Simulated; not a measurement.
CaO in space group P6_3/mmc (No. 194; Ca on 2d, O on 2c) at seven volumes, HSE06 in a plane-wave PAW code, shape and atoms relaxed at each. One row is withheld.

| V (Å³/atom) | P (GPa) | gap on the k-mesh (eV) |
|---|---|---|
| 14.920 | 10.59 | 4.97 |
| 15.412 | 6.49 | 4.83 |
| 15.904 | 2.99 | 4.70 |
| 16.396 | 0.00 | 4.57 |
| 16.888 | ? | ? |
| 17.379 | -4.73 | 4.33 |
| 17.871 | -6.59 | 4.21 |

### Question
Fit the shown pressures and predict the withheld one.

### Answer
P = (3/2)B₀(x^(7/2) − x^(5/2))[1 + (3/4)(B′ − 4)(x − 1)] with x = (V₀/V)^(2/3). Least squares on the six rows gives V₀ = 16.396 Å³/atom, B₀ = 91.9 GPa, B′ = 4.24. At V = 16.888, x = 0.9805 and P = -2.55 GPa. The run itself gave -2.55 GPa.

### Question
Do the same for the gap.

### Answer
A parabola in y = ln(V/V₀) gives E_g = 4.57 + (-4.2)y + (0)y² eV; at y = 0.0296 that is 4.45 eV. The run gave 4.45 eV.

The first step of the workflow began from a Materials Project structure, measured or hypothetical; the Crystallography Open Database copy checked does not list it. It is not the phase usual at ambient conditions (space group No. 225). The HSE06 relaxation kept the symmetry of its start; its stability against distortions is not shown here.

Potentials: the later of the program's two PAW sets.
